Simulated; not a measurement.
BaF$_{2}$:
```xyz
6
Lattice="4.3575 0.0000 0.0000 -2.1788 3.7737 0.0000 0.0000 0.0000 5.9962" Properties=species:S:1:pos:R:3 pbc="T T T"
Ba     0.0000     2.5158     1.4990
Ba     2.1788     1.2579     4.4971
F      0.0000     0.0000     2.9981
F      0.0000     0.0000     0.0000
F      2.1788     1.2579     1.4990
F      0.0000     2.5158     4.4971
```

Relaxed with PBEsol. Independent-particle spectrum: no excitons, no local fields, no scissors shift; 0.1 eV broadening; ε₁ of the summed bands alone.

Problem. Tabulate the dielectric function from the unnamed program at the PBEsol level (PAW).

Solution. 

```tsv
E (eV)	ε₁ xx	ε₂ xx	ε₁ zz	ε₂ zz
0.0	2.70	0.00	2.53	0.00
0.3	2.70	0.00	2.54	0.00
0.6	2.70	0.00	2.54	0.00
0.9	2.71	0.00	2.54	0.00
1.2	2.72	0.00	2.55	0.00
1.5	2.73	0.00	2.56	0.00
1.8	2.74	0.00	2.57	0.00
2.1	2.76	0.00	2.59	0.00
2.4	2.78	0.00	2.61	0.00
2.7	2.81	0.00	2.63	0.00
3.0	2.84	0.00	2.65	0.00
3.3	2.87	0.00	2.68	0.00
3.6	2.91	0.00	2.71	0.00
3.9	2.96	0.00	2.75	0.00
4.2	3.01	0.00	2.79	0.00
4.5	3.07	0.00	2.84	0.00
4.8	3.14	0.00	2.89	0.00
5.1	3.23	0.00	2.96	0.00
5.4	3.33	0.00	3.04	0.00
5.7	3.46	0.00	3.13	0.00
6.0	3.64	0.00	3.25	0.00
6.3	3.89	0.00	3.43	0.03
6.6	4.42	0.12	3.58	0.10
6.9	4.59	0.80	3.78	0.13
7.2	4.53	1.13	4.17	0.33
7.5	4.58	1.47	4.39	0.66
7.8	4.77	1.71	4.48	1.11
8.1	4.33	2.72	4.36	1.19
8.4	3.79	2.91	5.09	1.59
8.7	3.91	2.46	5.02	2.92
9.0	3.05	3.51	4.18	3.65
9.3	2.62	2.83	3.95	3.14
9.6	2.61	2.67	4.41	5.20
9.9	2.72	2.74	0.13	5.62
10.2	2.47	2.74	-0.13	3.23
10.5	2.53	2.93	0.35	2.36
10.8	2.50	2.71	0.35	1.86
11.1	2.28	3.24	0.86	1.33
11.4	2.30	3.49	1.42	1.26
11.7	1.22	3.41	1.72	1.76
12.0	2.33	3.53	1.25	1.83
```

Problem. From ε at 8.1 eV (xx: 4.33 + 2.72i), find n, k, the normal reflectivity and the absorption coefficient.

Solution. n = 2.17, k = 0.626, R = 17 %, α = 2kE/ħc = 510000 cm⁻¹.

With all bands, ε∞ without local fields is 2.98 (xx = yy), 2.84 (zz). DFPT, with local fields, gives 2.85 (xx = yy), 2.66 (zz).

Space group P6_3/mmc. The first step of the workflow began from a Materials Project structure, measured or hypothetical; the Crystallography Open Database copy checked does not list it. It is not the phase usual at ambient conditions (space group No. 225). The PBEsol relaxation kept the symmetry of its start. At this level the phase is dynamically unstable (imaginary phonons). Scalar-relativistic: spin–orbit coupling is off unless named, which matters more the heavier the elements.

Potentials: the later of the program's two PAW sets.
